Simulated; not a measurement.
Values for one crystal, relaxed and computed with DFT-PBEsol with PAW potentials; other levels are named.

| Item | Value |
|---|---|
| Volume per atom | 14.90 Å³ |
| Electronic character | metallic (no gap) |
| Pressure derivative B′ | 4.8 |
| Density of states at the Fermi level | 0.98 states/eV per atom (mean over ±0.08 eV) |
| Gap with spin–orbit coupling | none (metallic) |
| Bulk modulus (Birch–Murnaghan fit) | 301 GPa |
| Formation energy from the elements (no fitted shifts) | -0.29 eV/atom |

Q: Pick the material that matches.
(A) VCo3, Cu3Au type
(B) MoPt, L1₀ or tetragonal B2
(C) ZrAg, Cmcm (Zr on 4c, Ag on 4c)
(D) FeCo, Fd-3m (Fe on 8b, Co on 8a)

A: B, MoPt, L1₀ or tetragonal B2

Space group P4/mmm (L1₀ or tetragonal B2). The start of the workflow was typed in or built on a structure type; neither database checked (COD, Materials Project) lists it. Its standing as an ambient phase is unchecked. Symmetry was held in the PBEsol relaxation; of distortions, only those at the zone centre were tested. The run is not spin-polarised. The references are the lowest solids computed at this level, not always the standard phases. Scalar-relativistic: spin–orbit coupling is off unless named, which matters more the heavier the elements.

Potentials: the earlier of the program's two PAW sets. The files were generated under PBE; for other functionals the program regenerates the frozen cores, and for LDA and PBEsol the local potential too.
